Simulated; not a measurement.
Input and command of a calculation (plane waves; scalar-relativistic PAW potentials unless the input names others):

```yaml
crystal:
  lattice:
    - [6.1056, 0.0, 0.0]
    - [0.0, 6.1056, 0.0]
    - [0.0, 0.0, 6.1056]
  atoms:
    - { symbol: Te, position: [0.0, 0.0, 0.0] }
    - { symbol: Br, position: [0.5, 0.5, 0.5] }
    - { symbol: Tl, position: [0.5, 0.5, 0.0] }
    - { symbol: Tl, position: [0.5, 0.0, 0.5] }
    - { symbol: Tl, position: [0.0, 0.5, 0.5] }
basis:
  ecutwfc: 420
kpoints:
  mp_grid: { grid: [6, 6, 6] }
hamiltonian:
  xc: pbesol
scf:
  occupations: { method: gaussian, width: 0.02 }
  NELM: 400
  max_iter: 80
output:
  forces: true
  eigenvalues: true
  stress: true
```

```bash
dft run input.yaml --threads 1 --pin off --max-ram 1228MiB --backend cpu --events-out ev --progress --plain --runs-dir out
```

Q: What is wrong with this input?

A: The program refuses it, because of a keyword of another program (scf.NELM: not typed → 400). Without that key it is accepted.

Abridged log:
```
Error: YAML parse error: error: line 20 column 3: unknown field `NELM`, expected one of max_iter, algorithm, n_extra_bands, self_checks, convergence, lower_state_search, omitted_lower_state_checks, lower_solution_reach, mixing, occupations, eigensolver, initial_density, exx
  --> <input>:20:3
   |
18 | scf:
19 |   occupations: { method: gaussian, width: 0.02 }
20 |   NELM: 400
   |   ^ unknown field `NELM`, expected one of max_iter, algorithm, n_extra_bands, self_checks, convergence, lower_state_search, omitted_lower_state_checks, lower_solution_reach, mixing, occupations, eigensolver, initial_density, exx
21 |   max_iter: 80
22 | output:
   |
```